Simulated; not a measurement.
YSi₂ (space group I4_1/amd)

```yaml
crystal:
  lattice:
    - [2.81857, -2.81879, 0.00000]
    - [2.81857, 2.81879, 0.00000]
    - [-2.81029, 0.00000, 7.23789]
  atoms:
    - { symbol: Y, position: [0.62486, 0.37514, 0.75000] }
    - { symbol: Y, position: [0.37514, 0.62486, 0.25000] }
    - { symbol: Si, position: [0.04232, 0.79246, 0.58516] }
    - { symbol: Si, position: [0.95768, 0.20754, 0.41484] }
    - { symbol: Si, position: [0.20754, 0.95768, 0.91484] }
    - { symbol: Si, position: [0.79246, 0.04232, 0.08516] }
```

The slice is a (001) plane (indices of the conventional cell) through the point (0.792, 0.042, 0.085) (fractional), spanned by u = [100] and v = [010] in vectors of this cell: u (3.99 Å) and v (3.99 Å, at 90° to u). It covers one period; positions are fractions (u, v).

These are r2SCAN (plane waves to 500 eV, PAW, scalar-relativistic) values and carry that method's errors. k mesh 12×12×7. Near the nuclei the fields are pseudised (PAW); where an atom keeps semicore shells as valence, they peak there. The relaxation of YSi2 began in C2/c and ended in this group. This structure of YSi2 comes from the Materials Project and wasn't matched to a measured cell, so whether it has been observed is unchecked; the measured ambient cells at hand have space group No. 191. YSi2 is run without spin polarisation. YSi2 was relaxed with its symmetry unable to fall.

Three fields on this plane, each scaled to ten steps between its own extremes (0 low, 9 high; the total valence density on a logarithmic scale, the potential cut 8 eV below its top; x marks points blanked near nuclei; v = 0 in the bottom row):

Map A
```
|xxxxx88766666788xxxx|
|xxxxx88766566788xxxx|
|xxxxx87655555678xxxx|
|xxxx8765443345678xxx|
|x9997643221223467999|
|99986421100011246899|
|88764210000000124678|
|66542000000000002456|
|44321000001000001234|
|33210000011100000123|
|44321000001000001234|
|66542000000000002456|
|88764210000000124678|
|99986421100011246899|
|x9997643221223468999|
|xxxx8765443445678xxx|
|xxxxx87655555678xxxx|
|xxxxx88766566788xxxx|
|xxxxx88766666788xxxx|
|xxxxxx877666678xxxxx|
```

Map B
```
|xxxxx98776667789xxxx|
|xxxxx98766666789xxxx|
|xxxxx87655555678xxxx|
|xxxx8765544455678xxx|
|x8876544444444456788|
|76654433333333344566|
|44433222333332223344|
|22211112344432111122|
|11100012355542100011|
|00000012455542100000|
|11100012355532100011|
|22211112344432111222|
|44433222333332223344|
|76654433333333344566|
|x8876544444444456788|
|xxxx8765544455678xxx|
|xxxxx87655555678xxxx|
|xxxxx98766666789xxxx|
|xxxxx98776667789xxxx|
|xxxxxx987666789xxxxx|
```

Map C
```
|xxxxx03555455530xxxx|
|xxxxx04555555540xxxx|
|xxxxx35665556653xxxx|
|xxxx2566655566652xxx|
|x0135666555556665310|
|45566665443445666655|
|77877654322234567787|
|99887653100013567889|
|99987642000002467899|
|99987642000002467899|
|99987642000002467899|
|99887653100013567889|
|77877654322234567787|
|45566665443445666655|
|x0135666555556665310|
|xxxx2566655566652xxx|
|xxxxx35665556653xxxx|
|xxxxx04555555540xxxx|
|xxxxx03555455530xxxx|
|xxxxxx355444553xxxxx|
```

### Question
Assign the maps to these fields: electron localisation function (ELF); valence electron density; electrostatic potential energy of an electron, from the cell's mean.

### Answer
A is the electron localisation function (ELF); B is the valence electron density; C is the electrostatic potential energy of an electron, from the cell's mean.
